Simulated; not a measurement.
Screening note. The current through a thin insulator falls as exp(−2kd), with k the slowest decay constant of states in the gap.

The reference row is sapphire. The Fermi level is put at mid-gap. Of the planes computed for each crystal, the one with the slowest decay is listed. Wanted: the thickness for 8 decades of attenuation, and how many decades a 1.0 nm film gains over the reference.

Levels of theory (unnamed code with an older set of its potentials): plane, in the cell as filed, gap, decay constant k, slowest state: r²SCAN, complex band structure, on cells taken as filed or relaxed beforehand.

Whether these are the forms stable at ambient conditions was not checked: BaTiO3 (Amm2, oS10); SiO2 (P2₁2₁2₁, oP24). Of the phases: tetragonal ZrO2 is a high-temperature form. Cells under pressure at the level used (negative: too large): sapphire −7 GPa. Spin–orbit coupling is left out unless named; no shift is given for ZrO2, BaTiO3 (Amm2, oS10).

The figures follow from the printed values by these rules: decades per nm = 2k × 10 Å/ln 10 = 8.686 k; thickness = 8/(decades per nm); extra decades of a 1.0 nm film = 1.0 × (row − reference).

| crystal | plane, in the cell as filed | gap on the mesh (eV) | k at mid-gap (1/Å) | planes computed | slowest state | decades per nm | thickness (nm) | decades beyond the reference |
|---|---|---|---|---|---|---|---|---|
| ZrO2 (P4₂/nmc) | (100) | 4.61 | 0.399 | 1 | at Γ | 3.466 | 2.31 | 0.0 |
| BaTiO3 (Amm2, oS10) | (100) | 2.56 | 0.290 | 1 | at Γ | 2.519 | 3.18 | −0.9 |
| TiO2 (rutile) | (110) | 2.20 | 0.242 | 2 | at Γ | 1.156 | 6.92 | −2.3 |
| SiO2 (P2₁2₁2₁, oP24) | (010) | 6.38 | 0.529 | 2 | at Γ | 4.595 | 1.74 | 1.2 |
| sapphire (α-Al2O3), reference | (100) | 6.76 | 0.394 | 1 | at Γ | 3.422 | 2.34 | 0.0 |

Q: A slip was made in one value of «decades per nm» and carried on. Locate it and redo the row.

A: The row of TiO2 shows 1.156. From its own inputs, decades per nm: 8.686 × 0.242 = 2.102. Carried on: thickness: 8/2.102 = 3.81 nm; decades beyond the reference: 1.0 × (2.102 − 3.422) = −1.3. The other rows agree with the rules.

With the correction: By decades per nm (highest first): SiO2 (P2₁2₁2₁, oP24) (4.595 ± 0.28), ZrO2 (3.466 ± 0.21) ≈ sapphire (3.422 ± 0.21), BaTiO3 (Amm2, oS10) (2.519 ± 0.15), TiO2 (2.102 ± 0.13). The ± follows from allowances picked for this note (decay constant k 6 %), carried to first order and added in quadrature; ≈ joins neighbours closer than their two ± added in quadrature. On this figure 1 of 4 candidates do clearly better than the reference.

The gaps are the functional's own, as a rule smaller than measured ones, and k shrinks with them; planes not computed could decay more slowly; interface matching and symmetry filtering by the electrodes are not included. Where several phases of a formula are at hand, those over 0.1 eV/atom above the lowest were not drawn (by r²SCAN where it compared them, else by the largest value; a layered or molecular lowest phase counts only with a dispersion term); other phases could lie lower still. Crystals of Pb, Bi, Tl or Hg, those whose gap spin–orbit coupling moves by over 0.3 eV, and those of Te, I or Sb with no such test at hand were not drawn. Each row is the phase named, which need not be the stable one under ambient conditions. The rows are a sample and no shortlist: familiar crystals first, some related and some not, whatever their agreement with measurement; tables with many equal figures were not kept. Limits of the draw: gap over 1 eV, no layered crystals, primitive or conventional cells alone; no unfamiliar magnets, and cubic perovskites only if shown or known to be stable. As a rule kept out of such tables: 4f compounds, open-shell compounds run without a Hubbard term, cells found unstable in the tests at hand, cells close to a higher symmetry, and runs set to a pressure or over 12 % in volume from the crystal's fullest run.
